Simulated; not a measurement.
SiO₂:
```
CELL_PARAMETERS angstrom
     -4.46976     4.46976     2.61603
      4.46976    -4.46976     2.61603
      4.46976     4.46976    -2.61603
ATOMIC_POSITIONS crystal
  Si 0.17696 0.17696 0.35392
  Si 0.82304 0.82304 0.64608
  Si 0.17696 0.82304 0.00000
  Si 0.82304 0.17696 0.00000
  O  0.50000 0.50000 0.50000
  O  0.50000 0.00000 0.00000
  O  0.00000 0.00000 0.50000
  O  0.00000 0.50000 0.00000
  O  0.00000 0.20885 0.20885
  O  0.00000 0.79115 0.79115
  O  0.20885 0.00000 0.20885
  O  0.79115 0.00000 0.79115
```

Relaxed with r²SCAN.

Problem. Map the electron localisation function on the plane through (0.177, 0.823, 0.000) spanned by u = [1, 1, 0] and v = [1, -1, 0] in lattice vectors, from r²SCAN in a plane-wave PAW code.

Solution. x is the fraction of u, y of v (the angle between them is 90°; rows are the nearest grid lines); atoms in the plane: Si at (0.00, 0.00), Si at (0.50, 0.50), Si at (0.00, 0.65), Si at (0.50, 0.15), O at (0.25, 0.07), O at (0.75, 0.57), O at (0.25, 0.57), O at (0.75, 0.07).
```
|*-.-*%%%%#+:   :+#%%%%*-.-*|
|......               ......|
|.....                 .....|
|                           |
|                           |
|                           |
|..                       ..|
|.....                 .....|
|*:.:+#%%##+:   :+##%%#+:.:*|
|.-%@@@##@@@#:.:#@@@##@@@%-.|
|.=%@@*::*@@%=.=%@@*::*@@%=.|
| .+%@@@@@@%+:.:+%@@@@@@%+. |
|  .:-==-:.. ... ..:-==-:.  |
|         .........         |
|           .....           |
|                           |
|                           |
|            ...            |
|         .........         |
|   :---::.. ... ..::---:   |
| .=%@@@@@@%=:::=%@@@@@@%=. |
|.=%@@*::*@@%=.=%@@*::*@@%=.|
|.-%@@%*#%@@#:.:#@@%#*%@@%-.|
|*-.-*%%%%#+:   :+#%%%%*-.-*|
```
Scale: ten equal steps from 0.000 (start of ' ') to 0.841 (end of '@'), in the order ' .:-=+*#%@'; x runs from 0.000 to 1.00, y from 0.000 (bottom) to 1.00 (top).

The density is the valence pseudo-density with augmentation charge, so density and ELF within about 1 Å of a nucleus are not all-electron values.

Space group I4/mmm. The first step of the workflow began from a Materials Project structure, measured or hypothetical; the Crystallography Open Database copy checked does not list it. It is not the phase usual at ambient conditions (space group No. 92, 152, 154). The r²SCAN relaxation kept the symmetry of its start. At this level the phase is dynamically unstable (imaginary phonons).

Potentials: the earlier of the program's two PAW sets. The files were generated under PBE; for other functionals the program regenerates the frozen cores, and for LDA and PBEsol the local potential too.
